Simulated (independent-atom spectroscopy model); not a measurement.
k-ratios are calculated against notional pure-element standards by Monte Carlo with 8000 tracks; absorption is included, secondary fluorescence is not, and H to Be give no line.

Problem. At 25 keV and take-off angle 52.5° a compound of density 5.053 g/cm³ gives the k-ratios Sc Kα 0.289, Mn Kα 0.673. It holds only these elements. What is its simplest formula?

Solution. The composition follows by iterating the matrix correction: ScMn₂, with mass fractions Sc 29.0 %, Mn 71.0 %. The matrix corrections, mass fraction over k-ratio, are Sc 1.00, Mn 1.05; the escaping fractions of the generated X-rays are Sc 0.91, Mn 0.92.

Run: 1.2 s of CPU time on 1 thread of Intel(R) Xeon(R) Processor @ 2.60GHz (shared host), peak memory 0.87 GiB. The time includes the standards where they had not yet been cached.
